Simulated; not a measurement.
The relaxed structure here is a generated cell of SiRu3: the first start was made by placing the elements on the sites of a structure type, and the end was not matched to a known phase here, so it may be hypothetical.

The end point of a relaxation of SiRu3. Space group Cmcm (No. 63). Level of theory: r2SCAN (plane waves to 500 eV, PAW, scalar-relativistic).

```cif
data_Ru6Si2
_chemical_formula_sum 'Ru6 Si2'
_space_group_name_H-M_alt 'P 1'
_space_group_IT_number 1
_cell_length_a 5.22570
_cell_length_b 5.22570
_cell_length_c 3.93868
_cell_angle_alpha 90.000
_cell_angle_beta 90.000
_cell_angle_gamma 101.823
loop_
_space_group_symop_operation_xyz
  'x, y, z'
loop_
_atom_site_label
_atom_site_type_symbol
_atom_site_fract_x
_atom_site_fract_y
_atom_site_fract_z
_atom_site_occupancy
Ru1 Ru 0.10082 0.32965 0.25000 1
Ru2 Ru 0.32965 0.10082 0.75000 1
Ru3 Ru 0.89918 0.67035 0.75000 1
Ru4 Ru 0.40292 0.59708 0.75000 1
Ru5 Ru 0.59708 0.40292 0.25000 1
Ru6 Ru 0.67035 0.89918 0.25000 1
Si1 Si 0.82641 0.17359 0.75000 1
Si2 Si 0.17359 0.82641 0.25000 1
```

For SiRu3, the volume per atom is 13.16 Å³. The band gap is zero (metallic) and the density of states at the Fermi level is about 0.50 states/eV/atom (0.05 eV Fermi–Dirac broadening, 9×9×12 k-mesh). The shortest distances is Ru–Si 2.47 Å; Ru–Ru 2.52 Å; Si–Si 3.44 Å and the k-mesh is 9×9×12.

Band energies at high-symmetry points (eV from the Fermi level; labels of this space group; no spin-orbit coupling), from −5 eV up to 2.1 eV:

| point | energies |
|---|---|
| Γ | -4.98 -4.49 -4.48 -3.81 -3.21 -2.93 -2.16 -2.12 -1.78 -1.69 -1.41 -1.36 -1.24 -0.68 -0.52 -0.52 -0.14 -0.08 0.15 0.48 0.55 1.10 1.33 1.91 |
| Y | -4.75 -4.53 -4.46 -4.38 -4.04 -4.02 -4.00 -3.14 -3.02 -2.87 -2.76 -2.39 -1.91 -1.72 -1.44 -1.36 -0.95 -0.22 -0.12 0.11 0.13 0.18 0.42 0.60 0.96 1.67 |
| C0 | -4.83 -4.71 -4.65 -4.49 -4.43 -4.29 -3.87 -3.59 -3.12 -3.07 -3.01 -2.69 -2.16 -1.91 -1.68 -1.56 -1.41 -1.28 -0.20 -0.19 0.19 0.29 0.36 0.42 0.68 1.07 1.63 |
| Σ0 | -4.83 -4.71 -4.65 -4.49 -4.43 -4.29 -3.87 -3.59 -3.12 -3.07 -3.01 -2.69 -2.16 -1.91 -1.68 -1.56 -1.41 -1.28 -0.20 -0.19 0.19 0.29 0.36 0.42 0.68 1.07 1.63 |
| Z | -4.42 -4.42 -3.76 -3.76 -3.37 -3.37 -3.05 -3.05 -2.51 -2.51 -2.43 -2.43 -2.06 -2.06 -1.38 -1.38 -1.17 -1.17 -0.93 -0.93 -0.01 -0.01 0.51 0.51 1.23 1.23 2.03 2.03 |
| A0 | -4.94 -4.94 -4.65 -4.65 -4.28 -4.28 -3.87 -3.87 -3.20 -3.20 -2.92 -2.92 -2.74 -2.74 -2.46 -2.46 -2.04 -2.04 -1.78 -1.78 -0.54 -0.54 0.43 0.43 0.58 0.58 1.35 1.35 |
| E0 | -4.94 -4.94 -4.65 -4.65 -4.28 -4.28 -3.87 -3.87 -3.20 -3.20 -2.92 -2.92 -2.74 -2.74 -2.46 -2.46 -2.04 -2.04 -1.78 -1.78 -0.54 -0.54 0.43 0.43 0.58 0.58 1.35 1.35 |
| T | -4.60 -4.60 -4.50 -4.50 -3.92 -3.92 -3.32 -3.32 -3.02 -3.02 -2.55 -2.55 -2.41 -2.41 -1.97 -1.97 -1.91 -1.91 -0.41 -0.41 0.37 0.37 0.57 0.57 1.71 1.71 |

The calculation was run without spin polarisation, so magnetic states were not tried.

It was reached from a disturbed copy of a Pm-3n (No. 223) cell (A15 (Cr3Si type)), against which it lies -0.47 eV/atom.
